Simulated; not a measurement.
C in space group P6_122 (No. 178; C on 6b) at seven volumes, PBEsol in a plane-wave PAW code, shape and atoms relaxed at each. One row is withheld.

```csv
V (Å³/atom),P (GPa)
5.577,44.98
5.761,27.83
5.945,12.94
6.129,0.00
6.313,-11.24
6.497,?
6.680,-29.47
```

Q: Fit the shown pressures and predict the withheld one.

A: P = (3/2)B₀(x^(7/2) − x^(5/2))[1 + (3/4)(B′ − 4)(x − 1)] with x = (V₀/V)^(2/3). Least squares on the six rows gives V₀ = 6.129 Å³/atom, B₀ = 401 GPa, B′ = 3.66. At V = 6.497, x = 0.9619 and P = -21.01 GPa. The run itself gave -21.00 GPa.

The start of the workflow was typed in or built on a structure type; neither database checked (COD, Materials Project) lists it. It is not the phase usual at ambient conditions (space group No. 194, 227). The cell was relaxed with PBEsol under the symmetry of its start; phonons on a q-mesh show no instability.

Potentials: the earlier of the program's two PAW sets. The files were generated under PBE; for other functionals the program regenerates the frozen cores, and for LDA and PBEsol the local potential too.
